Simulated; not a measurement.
Nb$_{2}$O$_{5}$ (C2/c), relaxed with PBEsol (plane waves, PAW): a = 12.7856 Å, b = 4.8867 Å, c = 5.5526 Å, α = γ = 90.00°, β = 104.37°.

* **gap (eV)**: 2.60
* **ΔH_f (eV/atom)**: -2.65
* **B₀ by P(V) fit (GPa)**: 105
* **electron conductivity mass (mₑ)**: 1.2

Question: The same phase is relaxed and computed with r²SCAN in the same code. What are the cell and these values now?

Answer: a = 12.7917 Å, b = 4.8936 Å, c = 5.5802 Å, α = 90.00°, β = 104.58°, γ = 90.00°.

gap (eV): 3.06
ΔH_f (eV/atom): -2.86
B₀ by P(V) fit (GPa): 111
electron conductivity mass (mₑ): 1.3

Standing as an ambient phase not checked: Nb2O5, C2/c (Nb on 8f, O on 8f, O on 4e, O on 8f). All cells were relaxed under the symmetry of their starts (and spin orders); stability against distortions was not tested throughout. Named crystals with no word on spin ran without spin polarisation. Spin–orbit coupling is left out wherever it is not named.

Potentials: the earlier of the program's two PAW sets. The files were generated under PBE; for other functionals the program regenerates the frozen cores, and for LDA and PBEsol the local potential too.

The program is a plane-wave DFT code.

Formation energies count from the lowest solids of the elements computed at the same level, not from gases.
